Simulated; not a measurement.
In PBEsol (plane waves, PAW), NaYS2 in the trigonal phase (R-3m; Na on 3a, Y on 3b, S on 6c) relaxes to a = 3.936 Å, c = 19.756 Å. Na has 6 nearest neighbours from 2.89 Å (octahedral); Y has 6 nearest neighbours from 2.72 Å (octahedral); S has 6 nearest neighbours from 2.72 Å (octahedral). Against the elements it lies at -1.90 eV/atom, with no fitted shifts.

The Kohn–Sham gap is 2.14 eV (indirect). The valence maximum lies at Γ and the conduction minimum at F (3 equivalent valleys). The screened hybrid HSE06 puts the gap at 3.22 eV. Gap from PBEsol with spin–orbit coupling: 2.11 eV. Electrons at the band edge weigh 0.32, 0.47, 1.9 mₑ (principal values).

The bulk modulus is 473 kbar. The relaxed-ion elastic constants in GPa are C11 = 111, C12 = 29.1, C13 = 25.1, C14 = 5.4, C33 = 68.6, C44 = 26.5. The elastic constants imply a Debye temperature near 364 K. Perturbation theory gives ε∞ = 5.85 (xx = yy), 4.44 (zz). Born charges are Na +1.25, Y +3.47, S -2.36 e. Bader charges are Na +0.85, Y +1.91, S -1.38 e.

The first step of the workflow began from a Materials Project structure, measured or hypothetical; the Crystallography Open Database files this formula in space group No. 166, but the cells were not matched. Its standing as an ambient phase is unchecked. The PBEsol relaxation kept the symmetry of its start; whether a distortion lowers the energy is not shown. The run is not spin-polarised. The references are the lowest solids computed at this level, not always the standard phases. Spin–orbit coupling is left out wherever it is not named.

Potentials: the later of the program's two PAW sets.
